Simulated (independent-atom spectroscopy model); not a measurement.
X-ray reflectivity of Si₃N₄ / Fe / InP

Model calculation of the specular X-ray reflectivity by Parratt recursion with Névot-Croce roughness and Henke factors; no beam divergence or background; θ is the grazing angle of incidence, not 2θ. Photon energy 8047.8 eV; layers from the top.

```
layer  density (g/cm³)  thickness (nm)  roughness of its top (nm)
Si₃N₄             3.16            29.8                       0.75
   Fe             7.37            2.15                        0.4
  InP             4.81       substrate                        0.4
```

```csv
θ (°),log₁₀ R
0.08,0.00
0.11,-0.01
0.14,-0.01
0.17,-0.01
0.2,-0.02
0.23,-0.02
0.26,-0.07
0.29,-0.72
0.32,-0.56
0.35,-1.70
0.38,-1.46
0.41,-1.17
0.44,-1.53
0.47,-2.91
0.5,-1.88
0.53,-1.65
0.56,-1.91
0.59,-2.80
0.62,-2.42
0.65,-2.05
0.68,-2.14
0.71,-2.67
0.74,-3.00
0.77,-2.47
0.8,-2.38
0.83,-2.65
0.86,-3.22
0.89,-2.98
0.92,-2.70
0.95,-2.76
0.98,-3.14
1.01,-3.47
1.04,-3.12
1.07,-2.99
1.1,-3.16
1.13,-3.59
1.16,-3.62
1.19,-3.34
1.22,-3.32
1.25,-3.58
1.28,-3.96
1.31,-3.82
1.34,-3.63
1.37,-3.70
1.4,-4.02
1.43,-4.30
1.46,-4.09
1.49,-3.98
1.52,-4.13
1.55,-4.50
```

The reflectivity stays below one half from 0.29° on. Away from its ends the grid shows 10 minima deeper than 0.02 in log₁₀ R, and log₁₀ R is -4.5 at 1.55°.
